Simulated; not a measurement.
LaNbO$_{4}$:
```cif
data_La2Nb2O8
_chemical_formula_sum 'La2 Nb2 O8'
_space_group_name_H-M_alt 'P 1'
_space_group_IT_number 1
_cell_length_a 6.88997
_cell_length_b 6.88997
_cell_length_c 6.88997
_cell_angle_alpha 134.129
_cell_angle_beta 134.129
_cell_angle_gamma 66.886
loop_
_space_group_symop_operation_xyz
  'x, y, z'
loop_
_atom_site_label
_atom_site_type_symbol
_atom_site_fract_x
_atom_site_fract_y
_atom_site_fract_z
_atom_site_occupancy
La1 La 0.00000 0.00000 0.00000 1
La2 La 0.75000 0.25000 0.50000 1
Nb1 Nb 0.50000 0.50000 0.00000 1
Nb2 Nb 0.25000 0.75000 0.50000 1
O1 O 0.65604 0.57702 0.40723 1
O2 O 0.32702 0.41978 0.42097 1
O3 O 0.16978 0.24881 0.59277 1
O4 O 0.99881 0.90604 0.57903 1
O5 O 0.09396 0.67298 0.09277 1
O6 O 0.42298 0.83022 0.07903 1
O7 O 0.58022 0.00119 0.90723 1
O8 O 0.75119 0.34396 0.92097 1
```

Relaxed with DFT-PBEsol with PAW potentials. Indices refer to the conventional cell of I4_1/a, a = b = 5.3699 Å, c = 11.4984 Å, α = β = γ = 90.00°.

### Question
Simulate the powder diffraction pattern (neutron, λ = 1.5401 Å; lines above 1 %) up to 2θ = 90°.

### Answer
Simulated powder pattern, neutron, λ = 1.5401 Å (kinematic, ideal powder, no thermal factors, coherent scattering alone; the 30 strongest lines at most, above 1 %, up to 2θ = 90°):

| 2θ (°) | d (Å) | I/Imax (%) | hkl |
|---|---|---|---|
| 28.13 | 3.168 | 94 | (112) |
| 38.24 | 2.351 | 44 | (211)+(121) |
| 39.27 | 2.292 | 55 | (114) |
| 44.47 | 2.035 | 30 | (123)+(213) |
| 46.21 | 1.962 | 100 | (204) |
| 47.86 | 1.899 | 51 | (220) |
| 53.50 | 1.711 | 27 | (116) |
| 56.44 | 1.629 | 54 | (132)+(312) |
| 62.85 | 1.477 | 20 | (231)+(321) |
| 63.56 | 1.462 | 11 | (314)+(134) |
| 66.07 | 1.413 | 9.9 | (305) |
| 67.38 | 1.388 | 17 | (323)+(233) |
| 69.90 | 1.344 | 29 | (118) |
| 70.00 | 1.342 | 17 | (400) |
| 72.18 | 1.307 | 20 | (402) |
| 73.03 | 1.294 | 13 | (411)+(141) |
| 74.58 | 1.271 | 58 | (316)+(136) |
| 74.85 | 1.267 | 33 | (208) |
| 76.05 | 1.250 | 23 | (235)+(325) |
| 77.07 | 1.236 | 20 | (332) |
| 77.28 | 1.233 | 12 | (143)+(413) |
| 78.55 | 1.216 | 11 | (404) |
| 79.78 | 1.201 | 19 | (240)+(420) |
| 81.86 | 1.175 | 16 | (422)+(242) |
| 84.44 | 1.146 | 9.2 | (228) |
| 86.11 | 1.128 | 9.4 | (129)+(219) |
| 88.06 | 1.108 | 28 | (424)+(244) |
| 88.52 | 1.103 | 20 | (237)+(327) |
| 88.81 | 1.100 | 16 | (1 1 10) |
| 89.16 | 1.097 | 9.9 | (318)+(138) |

The workflow started from a Materials Project entry (that database holds measured and hypothetical structures alike); the Crystallography Open Database files this formula in space group No. 88, but the cells were not matched. Whether it is the stable phase at ambient conditions was not checked. The cell was relaxed with PBEsol under the symmetry of its start. At this level the phase is mechanically unstable. The run is not spin-polarised. Spin–orbit coupling is left out wherever it is not named.

Potentials: the later of the program's two PAW sets.
